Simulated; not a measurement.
Ta$_{2}$GaC:
Space group P6₃/mmc (No. 194); a = 3.0941 Å, b = 3.0941 Å, c = 13.4810 Å, α = 90.00°, β = 90.00°, γ = 120.00°

| atom | site | symmetry | x | y | z |
|---|---|---|---|---|---|
| Ta | 4f | 3m. | 0.6667 | 0.3333 | 0.0908 |
| Ga | 2c | -6m2 | 0.3333 | 0.6667 | 0.2500 |
| C | 2a | -3m. | 0.0000 | 0.0000 | 0.0000 |

Relaxed at zero pressure with PBEsol in a plane-wave PAW code.

Problem. The volume is raised by 6 % and shape and atoms relax at that volume. What pressure results, and how do the axes share the change?

Solution. -10.3 GPa; a 2.1 %, b 2.1 %, c 1.8 %; the energy rises by 29 meV/atom.

Problem. Give the new structure.

Solution. 
Space group P6₃/mmc (No. 194); a = b = 3.158 Å, c = 13.720 Å, α = β = 90.00°, γ = 120.00°

| atom | site | symmetry | x | y | z |
|---|---|---|---|---|---|
| Ta | 4f | 3m. | 0.6667 | 0.3333 | 0.0884 |
| Ga | 2c | -6m2 | 0.3333 | 0.6667 | 0.2500 |
| C | 2a | -3m. | 0.0000 | 0.0000 | 0.0000 |

The phase is kept; no other phase was compared at this pressure.

Space group P6_3/mmc. The workflow started from a Materials Project entry (that database holds measured and hypothetical structures alike); the Crystallography Open Database copy checked does not list it. Its standing as an ambient phase is unchecked. The cell was relaxed with PBEsol under the symmetry of its start; its stability against distortions is not shown here. No spin polarisation was allowed. Scalar-relativistic: spin–orbit coupling is off unless named, which matters more the heavier the elements.

Potentials: the later of the program's two PAW sets.
